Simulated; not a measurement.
A starting guess for Ge₂Mo:

```yaml
crystal:
  lattice:
    - [4.48165, 0.00000, 0.00000]
    - [-2.24082, 3.88122, 0.00000]
    - [0.00000, 0.00000, 4.85256]
  atoms:
    - { symbol: Mo, position: [0.00000, 0.00000, 0.00000] }
    - { symbol: Ge, position: [0.33333, 0.66667, 0.50000] }
    - { symbol: Ge, position: [0.66667, 0.33333, 0.50000] }
```

### Question
What pressure does PBE in a plane-wave PAW code find here?

### Answer
-13.6 GPa.

### Question
Cell and atoms are relaxed under the start's symmetry. What changes?

### Answer
The volume shrinks by 41.6 % and the energy changes by -1610 meV/atom; space group P6/mmm. Structure at the end of this first relaxation, on a coarse k-mesh:
```yaml
crystal:
  lattice:
    - [4.62308, 0.00000, 0.00000]
    - [-2.31154, 4.00370, 0.00000]
    - [0.00000, 0.00000, 2.66157]
  atoms:
    - { symbol: Mo, position: [0.00000, 0.00000, 0.00000] }
    - { symbol: Ge, position: [0.33333, 0.66667, 0.50000] }
    - { symbol: Ge, position: [0.66667, 0.33333, 0.50000] }
```

A made-up cell: these elements were put on the sites of a structure type; neither database checked (COD, Materials Project) lists it. COD files the formula under space group No. 62, so this cell is another polymorph or a model. Whether it is the stable phase at ambient conditions was not checked. The cell was relaxed with PBE under the symmetry of its start; whether a distortion lowers the energy is not shown. The run is not spin-polarised.

Potentials: the later of the program's two PAW sets.
